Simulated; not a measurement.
Cs (bcc (W type), Im-3m) at seven volumes, PBEsol in a plane-wave PAW code, scaled uniformly. One row is withheld.

```tsv
V (Å³/atom)	P (GPa)
98.849	0.22
102.108	0.14
105.367	0.06
108.625	0.00
111.884	?
115.143	-0.11
118.402	-0.15
```

Problem. Fit the shown pressures and predict the withheld one.

Solution. Third-order Birch–Murnaghan: P = (3/2)B₀(x^(7/2) − x^(5/2))[1 + (3/4)(B′ − 4)(x − 1)] with x = (V₀/V)^(2/3). Least squares on the six rows gives V₀ = 108.536 Å³/atom, B₀ = 2.020 GPa, B′ = 3.41. At V = 111.884, x = 0.9799 and P = -0.06 GPa. The run itself gave -0.06 GPa.

The PBEsol relaxation kept the symmetry of its start. Scalar-relativistic: spin–orbit coupling is off unless named, which matters more the heavier the elements.

Potentials: the earlier of the program's two PAW sets. The files were generated under PBE; for other functionals the program regenerates the frozen cores, and for LDA and PBEsol the local potential too.
